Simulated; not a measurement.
Si:
```yaml
crystal:
  lattice:
    - [-3.30164, 3.30164, 3.30164]
    - [3.30164, -3.30164, 3.30164]
    - [3.30164, 3.30164, -3.30164]
  atoms:
    - { symbol: Si, position: [0.20430, 0.20430, 0.20430] }
    - { symbol: Si, position: [0.50000, 0.00000, 0.29570] }
    - { symbol: Si, position: [0.29570, 0.50000, 0.00000] }
    - { symbol: Si, position: [0.00000, 0.29570, 0.50000] }
    - { symbol: Si, position: [0.79570, 0.79570, 0.79570] }
    - { symbol: Si, position: [0.50000, 0.00000, 0.70430] }
    - { symbol: Si, position: [0.70430, 0.50000, 0.00000] }
    - { symbol: Si, position: [0.00000, 0.70430, 0.50000] }
```

Relaxed with PBEsol.

Which orbitals make up the states near the Fermi level in PBEsol in a plane-wave PAW code?

Within 0.5 eV of the Fermi level: Si 3p 74 %, Si 3s 19 %, outside the projected shells 7 %. Projections are on Löwdin-orthogonalised atomic valence shells; empty p or d shells of many metals are not among them.

Tabulate the density of states.

States/eV per cell of 8 atoms, in 0.25 eV bins, energy from the Fermi level.

| E (eV) | total | Si 3p | Si 3s |
|---|---|---|---|
| -7.85 | 1.57 | 0.68 | 0.88 |
| -7.60 | 2.32 | 1.08 | 1.23 |
| -7.35 | 2.40 | 1.19 | 1.20 |
| -7.10 | 2.57 | 1.35 | 1.21 |
| -6.85 | 2.64 | 1.47 | 1.16 |
| -6.60 | 1.68 | 0.93 | 0.74 |
| -6.35 | 2.97 | 1.86 | 1.09 |
| -6.10 | 2.12 | 1.30 | 0.81 |
| -5.85 | 1.76 | 1.09 | 0.66 |
| -5.60 | 1.67 | 1.07 | 0.58 |
| -5.35 | 2.58 | 1.88 | 0.69 |
| -5.10 | 3.04 | 2.42 | 0.60 |
| -4.85 | 3.51 | 2.74 | 0.74 |
| -4.60 | 2.50 | 2.02 | 0.46 |
| -4.35 | 2.60 | 2.20 | 0.37 |
| -4.10 | 2.97 | 2.54 | 0.41 |
| -3.85 | 3.83 | 3.26 | 0.53 |
| -3.60 | 3.86 | 3.34 | 0.48 |
| -3.35 | 4.02 | 3.50 | 0.47 |
| -3.10 | 3.98 | 3.53 | 0.40 |
| -2.85 | 4.33 | 3.86 | 0.40 |
| -2.60 | 5.03 | 4.56 | 0.40 |
| -2.35 | 6.18 | 5.76 | 0.33 |
| -2.10 | 6.71 | 6.34 | 0.27 |
| -1.85 | 3.59 | 3.38 | 0.15 |
| -1.60 | 3.73 | 3.49 | 0.17 |
| -1.35 | 2.90 | 2.71 | 0.13 |
| -1.10 | 3.04 | 2.87 | 0.10 |
| -0.85 | 1.76 | 1.66 | 0.06 |
| -0.60 | 1.14 | 1.05 | 0.06 |
| -0.35 | 0.65 | 0.62 | 0.02 |
| -0.10 | 0.48 | 0.44 | 0.02 |
| 0.15 | 1.98 | 1.43 | 0.41 |
| 0.40 | 2.40 | 1.55 | 0.63 |
| 0.65 | 2.14 | 1.30 | 0.61 |
| 0.90 | 3.06 | 1.78 | 0.93 |
| 1.15 | 3.04 | 1.78 | 0.89 |
| 1.40 | 4.53 | 2.69 | 1.22 |
| 1.65 | 3.87 | 2.38 | 0.93 |
| 1.90 | 4.21 | 2.59 | 0.87 |
| 2.15 | 4.02 | 2.47 | 0.75 |
| 2.40 | 5.10 | 3.15 | 0.85 |
| 2.65 | 5.19 | 3.16 | 0.84 |
| 2.90 | 5.24 | 3.21 | 0.80 |
| 3.15 | 5.17 | 3.22 | 0.69 |
| 3.40 | 5.23 | 3.29 | 0.66 |
| 3.65 | 4.25 | 2.62 | 0.51 |
| 3.90 | 3.81 | 2.34 | 0.47 |
| 4.15 | 4.57 | 2.72 | 0.58 |
| 4.40 | 4.61 | 2.71 | 0.58 |
| 4.65 | 5.02 | 2.97 | 0.60 |

Space group Ia-3. The workflow started from an entry of the Crystallography Open Database (COD), which files this formula under 3 space groups. It is not the phase usual at ambient conditions (space group No. 227). The PBEsol relaxation kept the symmetry of its start; of distortions, only those at the zone centre were tested.

Potentials: the later of the program's two PAW sets.
